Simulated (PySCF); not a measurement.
## What different calculations give for CaCl (SMILES [Cl][Ca], multiplicity 2)

```csv
quantity,value,level,conditions
dipole moment,4.20 D,"B3LYP/def2-TZVPD, PySCF",[1]
dipole moment,4.46 D,"M06-2X/def2-TZVPD, PySCF",[1]
dipole moment,4.54 D,"M06-2X/def2-TZVPD, PySCF",[2]
dipole moment,3.86 D,"PBE/def2-TZVPD, PySCF",[1]
mean static polarisability,135 bohr³,"B3LYP/def2-TZVPD, PySCF",[1]
mean static polarisability,110 bohr³,"M06-2X/def2-TZVPD, PySCF",[1]
mean static polarisability,110 bohr³,"M06-2X/def2-TZVPD, PySCF",[2]
mean static polarisability,147 bohr³,"PBE/def2-TZVPD, PySCF",[1]
```

[1] gas phase, geometry PBE0-D3(BJ)/def2-TZVPD. [2] gas phase, geometry B3LYP-D3(BJ)/def2-TZVPD.

Levels differ between rows, so values are not all on one footing.
